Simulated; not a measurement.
Relaxed YN (rock salt):

```
YN
1.0
    0.00000     4.89567     4.89567
    2.44784     2.44784     4.89567
    2.44784     2.44784     0.00000
N Y
2 2
Cartesian
  0.00000   0.00000   0.00000
  0.00000   2.44784   2.44784
  2.44784   7.34351   7.34351
  2.44784   4.89567   4.89567
```

The atoms are displaced by Q × the pattern below (from a DFPT mode at X = (0.5, 0.5, 0.0), largest move 1; Q in Å), at fixed cell. (q is in reciprocal vectors of the primitive cell; the cell shown is doubled to hold the pattern.)

```
atom      x      y       z
----  -----  -----  ------
N1    0.000  0.000   1.000
N2    0.000  0.000  -1.000
Y3    0.000  0.000   0.094
Y4    0.000  0.000  -0.094
```

The numbers are results of r2SCAN (plane waves to 500 eV, PAW, scalar-relativistic), not measurements. k mesh 12×12×12 (Γ-centred), Fermi-Dirac smearing 0.05 eV. E stands for the smeared free energy. YN is run without spin polarisation. YN was relaxed with its symmetry unable to fall. The zero of ΔE is the undisplaced structure.

The scan covers Q from -0.280 to 0.280 Å in 13 points.

Q: Which space group does the distorted structure have?

A: P4/nmm (No. 129), lowered from Fm-3m.

Q: Is this a single well or a double well?

A: A single well with its minimum at or next to zero displacement.

Q: What is the energy change at Q = 0.280 Å?

A: 914 meV/cell.

Q: What harmonic wavenumber does the curvature at Q = 0 give?

A: 456 cm⁻¹.

(For displaced atoms, the force is minus the slope of the energy, and its curvature is a force constant, which sets phonon frequencies.)
